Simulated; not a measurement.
Relaxed HgS (cinnabar type, space group P3_221):

```
CELL_PARAMETERS angstrom
      4.46492     0.00000     0.00000
     -2.23246     3.86673     0.00000
      0.00000     0.00000     9.75823
ATOMIC_POSITIONS crystal
  Hg 0.76921 0.00000 0.66667
  Hg 0.00000 0.76921 0.33333
  Hg 0.23079 0.23079 0.00000
  S  0.44688 0.00000 0.16667
  S  0.00000 0.44688 0.83333
  S  0.55312 0.55312 0.50000
```

Calculation: PBE (plane waves to 420 eV, PAW, scalar-relativistic). k mesh 7×7×3 (Γ-centred), Fermi-Dirac smearing 0.05 eV. HgS was relaxed with its symmetry unable to fall. Spin-orbit coupling is left out, though Hg is heavy. The relaxed volume of HgS is well above the measured one; the method has no dispersion term.

One atom of the cell was then moved (with its periodic images), all else fixed, and the forces (eV/Å) came out as:

```csv
atom,Fx,Fy,Fz
Hg1,0.077,-0.003,0.073
Hg2,-0.097,0.067,-0.058
Hg3,-0.921,0.008,-0.702
S4,0.631,-0.179,0.375
S5,0.324,0.128,0.328
S6,-0.014,-0.020,-0.016
```

### Question
Which atom was moved, and by which vector (Å)?

### Answer
Hg3, by (0.27, 0.27, 0.00), 0.38 Å in all.

(A displaced cell: forces are minus the slopes of the energy, force constants its curvatures, and phonons follow from these.)
